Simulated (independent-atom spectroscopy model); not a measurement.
k-ratios are calculated against notional pure-element standards by Monte Carlo with 8000 tracks; absorption is included, secondary fluorescence is not, and H to Be give no line.

Q: At 20 keV and take-off angle 40° a compound of density 3.126 g/cm³ gives the k-ratios Mg Kα 0.0528, Ti Kα 0.0817, Cr Kα 0.270, S Kα 0.455. It holds only these elements. What is its simplest formula?

A: The composition follows by iterating the matrix correction: Mg₂TiCr₃S₈, with mass fractions Mg 9.6 %, Ti 9.4 %, Cr 30.6 %, S 50.4 %. The matrix corrections, mass fraction over k-ratio, are Mg 1.81, Ti 1.15, Cr 1.13, S 1.11; the escaping fractions of the generated X-rays are Mg 0.41, Ti 0.89, Cr 0.91, S 0.78.

Run: 0.92 s of CPU time on 1 thread of Intel(R) Xeon(R) Processor @ 2.60GHz (shared host), peak memory 0.87 GiB. The time includes the standards where they had not yet been cached.
